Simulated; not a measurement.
# Calculated with an electronic-structure code: Cr₂B, single run

The command:

```bash
dft run input.yaml --threads 1 --pin off --max-ram 2560MiB --backend cpu --events-out ev --progress --plain --runs-dir out
```

Input:

```yaml
crystal:
  lattice:
    - [0.0, 2.568048, 2.568048]
    - [2.568048, 0.0, 2.568048]
    - [2.568048, 2.568048, 0.0]
  atoms:
    - { symbol: Cr, position: [0.25, 0.25, 0.25] }
    - { symbol: Cr, position: [0.75, 0.75, 0.75] }
    - { symbol: B, position: [0.0, 0.0, 0.0] }
  symmetry: { tolerance: 0.0003 }
kpoints:
  mp_grid: { grid: [6, 6, 6], shift: [0, 0, 0] }
magnetization:
  spin_polarized: false
scf:
  occupations: { method: fermi_dirac }
hamiltonian:
  pseudopotentials: { kind: paw }
  xc: r2scan
  hubbard: { sites: [{ species: Cr, l: d, u_eff: 5.0 }], double_counting: fll }
basis:
  ecutwfc: 500
output:
  forces: true
  stress: true
  eigenvalues: true
```

Origin of the cell: a known structure type with other elements, at an estimated volume, so it need not be a known compound.

The smearing width isn't typed, so it takes its default of 0.1 eV.

Output (shortened):

```
Cr: projections on atomic orbitals take those of the free atom [Ne] 3s2 3p6 3d5 4s1, of charge +0.00 (hamiltonian.pseudopotentials.projection_atoms); the dataset's partial waves leave at most […]
B: projections on atomic orbitals take those of the free atom [He] 2s2 2p1, of charge +0.00 (hamiltonian.pseudopotentials.projection_atoms); the dataset's partial waves leave at most 3.0e-9 o […]
Pseudopotentials: kind: paw
Pseudopotential: Cr, paw, valence charge 14, recommended cutoff 500 eV (meta_gga), Cr.paw
Pseudopotential: B, paw, valence charge 3, recommended cutoff 500 eV (meta_gga), B.paw
Functional definition: r2SCAN
  exchange = r2scan_x(k0 = k0, k1 = k1, a1 = a1)
  correlation = r2scan_c
Crystal: 3 atoms, lattice volume = 33.872 Å³
Basis set: ecut = 500 eV, 869 PW (Γ), exchange–correlation on 108×108×108 points (64 copies of the dense FFT grid, shifted against one another)
Bands: 20, of which v1, the nominal top of the filled ones, is band 16 counted from 1 (15 counted from 0)
[… 9 lines left out …]
Initial density: superposition of atomic densities (chi_scale 0.1, normalization cell, long waves kept (reshape's long-wave potential 0.00 eV rms))
Functional: x = r2scan, c = r2scan; τ floored in thin density (d = 2e-4 eV/Å³)
SCF iter   1: F=—  HF=-6913.886294 eV  Δρ=2.62e-1  dr2=2.55e1  dr2_τ=8.08e-1
SCF iter   2: F=—  HF=-6909.019496 eV  Δρ=6.11e-2  dr2=6.40e-1  dr2_τ=1.99e-1  defer=4
SCF iter   3: F=—  HF=-6909.457872 eV  Δρ=4.24e-2  dr2=3.09e-1  dr2_τ=2.62e-2  defer=5
SCF iter   4: F=—  HF=-6910.270411 eV  Δρ=2.77e-2  dr2=1.96e-1  dr2_τ=5.45e-3  defer=5
SCF iter   5: F=—  HF=-6910.306454 eV  Δρ=9.75e-3  dr2=2.56e-2  dr2_τ=9.39e-4  defer=6
SCF iter   6: F=—  HF=-6910.311506 eV  Δρ=2.24e-3  dr2=1.89e-3  dr2_τ=7.74e-5  defer=6
SCF iter   7: F=—  HF=-6910.311967 eV  Δρ=1.19e-3  dr2=5.04e-4  dr2_τ=9.62e-6  defer=6
SCF iter   8: F=—  HF=-6910.312054 eV  Δρ=2.11e-4  dr2=2.04e-5  dr2_τ=3.33e-7  defer=6
SCF iter   9: F=—  HF=-6910.312096 eV  Δρ=1.39e-4  dr2=5.71e-6  dr2_τ=1.25e-7  defer=6
SCF iter  10: F=-6910.312099 eV  HF=-6910.312099 eV  Δρ=1.95e-5  dr2=9.33e-8  dr2_τ=2.73e-9
SCF 1 converged in 10 iterations: F = -6910.312099 eV  dr2 = 9.33e-8
SCF converged after 10 iterations
Free energy (F): -6910.312099 eV
Harris-Foulkes:  -6910.312099 eV  (|F-HF|=4.97e-10)
Internal energy: -6910.235233 eV  (E = F + TS)
E sigma→0 (E₀):  -6910.273666 eV
Entropy (-TS):   -0.076866 eV (-25.622 meV/atom)
Fermi energy:    15.277786 eV
--- Per-component energies (eV) ---
  E_band       = -420.410898
  E_kinetic    = 732.447256
  E_local      = -2924.624518  (includes V_loc(G=0)·N_el)
  E_nonlocal   = 171.507698
  E_hartree    = 1257.737954
  E_xc         = -305.406539
  E_vxc        = -439.205993  (∫ρ·V_xc dr)
  E_hubbard    = 8.726953  (on-site DFT+U / exact-exchange correction)
  E_vhub       = -7.479480  (the Hubbard potential's part of the band-sum identity)
  E_paw        = -2485.117966  (= ΣΔE_a)
  E_vpaw       = -495.260883  (= ΣTr[D̂ρ^β])
  E_aug_tail   = 0.000383  (compensation charges beyond the density's cutoff)
  E_vtau       = 26.710304  (kinetic-family band-sum trace: ∫τ·v_τ [+ j·A + Jᵃ·Aᵃ] dr)
  E_ewald      = -3364.943358
  E_core_change = -0.563097  (= ΣΔE_core)
  E_smearing   = -0.076866  (= −TS)
  Σ components = -6910.312099   (vs F -6910.312099, Δ=0.00e0)
--- Forces (eV/Å), atoms counted from 1 ---
  atom   1  Cr    -0.000000    -0.000000     0.000000
  atom   2  Cr    -0.000000    -0.000000    -0.000000
  atom   3  B     -0.000000     0.000000     0.000000
  max |Σ_I F_I| component: 6.94e-17 eV/Å
--- Stress (GPa, compression-positive) ---
        0.833641      -0.000000      -0.000000
       -0.000000       0.833641       0.000000
       -0.000000       0.000000       0.833641
  P = ⅓ Tr σ = 0.8336 GPa (8.336 kbar)
Occupation matrices written to <dir>
```

Caveats: no spin polarisation, so a magnetic state may lie lower; the k mesh is coarse if the cell is a metal.

Time: 2.9 s on 1 thread of Intel(R) Xeon(R) Platinum 8488C (Sapphire Rapids) (shared host), peak memory 0.46 GiB, from the program's own first density.
